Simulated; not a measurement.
Consider the following.

TiPbO3:
```
TiPbO3
1.0
    3.96655     0.00000     0.00000
    0.00000     3.96655     0.00000
    0.00000     0.00000     3.96655
Pb Ti O
1 1 3
Cartesian
  0.00000   0.00000   0.00000
  1.98328   1.98328   1.98328
  0.00000   1.98328   1.98328
  1.98328   1.98328   0.00000
  1.98328   0.00000   1.98328
```

This is the PBE-relaxed structure.

**Question.** All from PBE in a plane-wave PAW code, unless another level is named. Give the electron effective mass, band 2 of 3 at the edge.

**Answer.** 0.46 along [100], 0.85 along [110], 0.67 along [111] (mₑ).

**Question.** Next, the hole effective mass?

**Answer.** 0.24, 0.77, 0.77 mₑ (principal values).

**Question.** What about the weight of the valence-edge state by species (Voronoi cells)?

**Answer.** O 77 %, Pb 22 %.

**Question.** Predict the valence-band maximum.

**Answer.** at X.

Space group Pm-3m (cubic perovskite). This is a known high-temperature phase of the composition, computed here at zero pressure and temperature. Symmetry was held in the PBE relaxation; its stability against distortions is not shown here. The run is not spin-polarised. Scalar-relativistic: spin–orbit coupling is off unless named, which matters more the heavier the elements.

Potentials: the later of the program's two PAW sets.

Edges and masses are those of Kohn–Sham bands, whose gap is no quasiparticle gap.
